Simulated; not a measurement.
## Be$_{3}$Rh: what symmetry allows forces and stress to be

```yaml
crystal:
  lattice:
    - [5.21316, -0.14643, 0.00000]
    - [-2.73339, 4.44152, 0.00000]
    - [0.00000, 0.00000, 3.76766]
  atoms:
    - { symbol: Be, position: [0.17356, 0.28016, 0.25000] }
    - { symbol: Be, position: [0.71984, 0.82644, 0.25000] }
    - { symbol: Be, position: [0.15752, 0.84248, 0.25000] }
    - { symbol: Be, position: [0.85757, 0.71448, 0.75000] }
    - { symbol: Be, position: [0.28552, 0.14243, 0.75000] }
    - { symbol: Be, position: [0.83295, 0.16705, 0.75000] }
    - { symbol: Rh, position: [0.31698, 0.68302, 0.75000] }
    - { symbol: Rh, position: [0.65604, 0.34396, 0.25000] }
```

Computed with DFT PBEsol, scalar-relativistic, plane waves, PAW.

Settings: cutoff 420 eV, Γ-centred mesh 8×8×8 on the computed 8-atom cell, Gaussian smearing of 0.10 eV; no spin polarisation.

This distorted cell has space group Amm2, with 4 operations.

**Question.** Without a calculation: in which directions can each atom feel a force?

**Answer.** A force must be left unchanged by every operation that keeps its atom in place, so it lies in the space that those operations leave fixed. Atoms that the group maps onto each other feel forces of one size.
```json
{"atom": "Be1", "site symmetry": "m..", "operations at the site": "2", "equivalent to atom": "1", "allowed force (Cartesian)": "in the plane normal to (0.00, 0.00, 1.00)"}
{"atom": "Be2", "site symmetry": "m..", "operations at the site": "2", "equivalent to atom": "1", "allowed force (Cartesian)": "in the plane normal to (0.00, 0.00, 1.00)"}
{"atom": "Be3", "site symmetry": "mm2", "operations at the site": "4", "equivalent to atom": "3", "allowed force (Cartesian)": "along (0.87, -0.50, 0.00)"}
{"atom": "Be4", "site symmetry": "m..", "operations at the site": "2", "equivalent to atom": "4", "allowed force (Cartesian)": "in the plane normal to (0.00, 0.00, 1.00)"}
{"atom": "Be5", "site symmetry": "m..", "operations at the site": "2", "equivalent to atom": "4", "allowed force (Cartesian)": "in the plane normal to (0.00, 0.00, 1.00)"}
{"atom": "Be6", "site symmetry": "mm2", "operations at the site": "4", "equivalent to atom": "6", "allowed force (Cartesian)": "along (0.87, -0.50, 0.00)"}
{"atom": "Rh7", "site symmetry": "mm2", "operations at the site": "4", "equivalent to atom": "7", "allowed force (Cartesian)": "along (0.87, -0.50, 0.00)"}
{"atom": "Rh8", "site symmetry": "mm2", "operations at the site": "4", "equivalent to atom": "8", "allowed force (Cartesian)": "along (0.87, -0.50, 0.00)"}
```

That leaves 8 independent force components of 24, tied by 1 condition that the forces sum to zero, so 7 remain. A relaxation in this cell that keeps the symmetry moves the atoms in these directions alone.

**Question.** And the stress tensor?

**Answer.** It must be invariant under the point group, which leaves 3 independent components: yz, xz vanish. Further linear relations between components hold in this frame.

**Question.** Do the computed values obey this?

**Answer.** Yes. Forces (eV/Å):
```
Be1 -0.759  1.212  0.000
Be2 -1.429  0.052  0.000
Be3  0.389 -0.225  0.000
Be4 -0.243 -1.162  0.000
Be5  0.885  0.792  0.000
Be6 -0.062  0.036  0.000
Rh7  0.529 -0.305  0.000
Rh8  0.691 -0.399  0.000
```

Stress (GPa, compression positive, xx yy zz yz xz xy): -20.84 -17.96 -15.60 0.00 0.00 2.50. The program imposes the same operations on density, forces and stress, so this confirms the analysis and is no independent test of the calculation.

Run time: the PBEsol single point behind this (8 atoms in its input) took 25 s on one thread (processor not recorded). Command: `dft run input.yaml --threads 1 --pin off --max-ram 2560MiB --backend cpu --events-out ev --progress --plain --runs-dir out`. The program was a development build.
